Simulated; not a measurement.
A starting guess for BaSi$_{2}$:

```
CELL_PARAMETERS angstrom
      0.00000     3.74798     3.74798
      3.74798     0.00000     3.74798
      3.74798     3.74798     0.00000
ATOMIC_POSITIONS crystal
  Ba 0.00000 0.00000 0.00000
  Si 0.25000 0.25000 0.25000
  Si 0.75000 0.75000 0.75000
```

### Question
What pressure does PBEsol (plane waves, PAW) find here?

### Answer
-3.6 GPa.

### Question
Cell and atoms are relaxed under the start's symmetry. What changes?

### Answer
The volume shrinks by 13.6 % and the energy changes by -61 meV/atom; space group Fm-3m. Structure at the end of this first relaxation, on a coarse k-mesh:
```
CELL_PARAMETERS angstrom
      0.00000     3.56923     3.56923
      3.56923     0.00000     3.56923
      3.56923     3.56923     0.00000
ATOMIC_POSITIONS crystal
  Ba 0.00000 0.00000 0.00000
  Si 0.25000 0.25000 0.25000
  Si 0.75000 0.75000 0.75000
```

A made-up cell: these elements were put on the sites of a structure type; neither database checked (COD, Materials Project) lists it. COD files the formula under space group No. 62, 191. Whether it is the stable phase at ambient conditions was not checked. The cell was relaxed with PBEsol (later HSE06) under the symmetry of its start; its stability against distortions is not shown here. Scalar-relativistic: spin–orbit coupling is off unless named, which matters more the heavier the elements.

Potentials: the later of the program's two PAW sets.
